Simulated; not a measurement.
Phonons of hypothetical HfO$_{2}$ (CdI2 type) at Γ, M = (0.5, 0.0, 0.0), A = (0.0, 0.0, 0.5), L = (0.5, 0.0, 0.5).

hypothetical HfO2 (CdI2 type)

```
CELL_PARAMETERS angstrom
      3.25203     0.00000     0.00000
     -1.62602     2.81634     0.00000
      0.00000     0.00000     5.64833
ATOMIC_POSITIONS crystal
  Hf 0.00000 0.00000 0.00000
  O  0.33333 0.66667 0.17172
  O  0.66667 0.33333 0.82828
```

All values below come from PBE (plane waves to 420 eV, PAW, scalar-relativistic). Harmonic phonons by density-functional perturbation theory on a 10×10×6 k mesh, in cm⁻¹; i marks imaginary ones, q is in fractions of the reciprocal vectors of the cell shown, and the three acoustic modes at Γ are left out. The non-analytic (LO-TO) term is not included, so polar modes at Γ have their transverse values. The program warned that its band solver left a few bands short of their tolerance. HfO2 is run without spin polarisation. HfO2 was placed on the CdI2 prototype; in this space group it isn't among the measured cells at hand, so it is a hypothetical phase, unless it forms under other conditions; at ambient conditions bulk HfO2 is monoclinic (space group No. 14). HfO2 was relaxed with its symmetry unable to fall. Spin-orbit coupling is left out, though Hf is heavy. The cell is layered, and PBE lacks the dispersion forces between layers. The three lowest modes at A move whole layers against each other and lie too close to zero to tell a stable stacking from an unstable one, so the 2i there is no sign of a real instability.

```tsv
q	wavenumbers (cm⁻¹)
Γ	257 (×2), 460, 505 (×2), 538
M = (0.5, 0.0, 0.0)	54, 111, 209, 384, 410, 426, 427, 491, 629
A = (0.0, 0.0, 0.5)	2i (×2), 10, 258 (×2), 505 (×2), 522, 538
L = (0.5, 0.0, 0.5)	62, 111, 210, 373, 409, 427, 428, 493, 628
```

Highest mode: 629 cm⁻¹ at M = (0.5, 0.0, 0.0).
